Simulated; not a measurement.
Ge (space group I4_1/amd)

```xyz
2
Lattice="-2.5592 2.5592 1.4005 2.5592 -2.5592 1.4005 2.5592 2.5592 -1.4005" Properties=species:S:1:pos:R:3 pbc="T T T"
Ge     2.5592     0.0000     0.7002
Ge     0.0000     0.0000     1.4005
```

This relaxed cell (volume V₀) is scaled evenly in all directions, its shape held. Symmetry pins the atoms to their sites.

Calculation: PBEsol (plane waves to 420 eV, PAW, scalar-relativistic). k mesh 19×19×19 (Γ-centred), Fermi-Dirac smearing 0.05 eV. Energies are smeared free energies. Stress and pressure are positive under compression. With the shape held, the modulus is that of even scaling; a crystal free to change shape is softer. Ge was relaxed with its symmetry unable to fall. This structure of Ge comes from the Materials Project and wasn't matched to a measured cell, so whether it has been observed is unchecked; the measured ambient cells at hand have space group No. 227. ΔE is measured from the relaxed starting cell. The last digit holds for this mesh only.

| V (Å³/atom) | ΔE (meV/atom) |
|---|---|
| 16.510 | 55.1 |
| 16.816 | 37.0 |
| 17.122 | 22.9 |
| 17.428 | withheld |
| 17.733 | 5.4 |
| 18.039 | 1.3 |
| 18.345 | 0.0 |
| 18.651 | 1.2 |
| 18.956 | 4.7 |
| 19.262 | 10.3 |
| 19.568 | 17.9 |
| 19.874 | 27.1 |
| 20.179 | 38.0 |

Question: Fit a third-order Birch-Murnaghan form (E₀, V₀, B₀, B₀′ free) to the given rows and predict ΔE at V = 17.428.

Answer: Least squares on the 12 given rows: ΔE = E₀ + (9V₀B₀/16)·y²·[2 + (B₀′ − 4)y], y = (V₀/V)^(2/3) − 1, with V₀ = 18.346 Å³/atom, B₀ = 79.19 GPa (160.2 GPa = 1 eV/Å³; the term in eV is multiplied by 1000), B₀′ = 4.49, E₀ = -0.01 meV/atom; root-mean-square residual 0.03 meV/atom. At 17.428 the fit gives 12.5 meV/atom; the calculation gives 12.5 meV/atom, the same to the digits shown. For the pressure the fit gives 4.6 GPa against the computed 4.6 GPa.

(Under strain, the slope of the energy per volume gives the stress and its curvature an elastic modulus.)
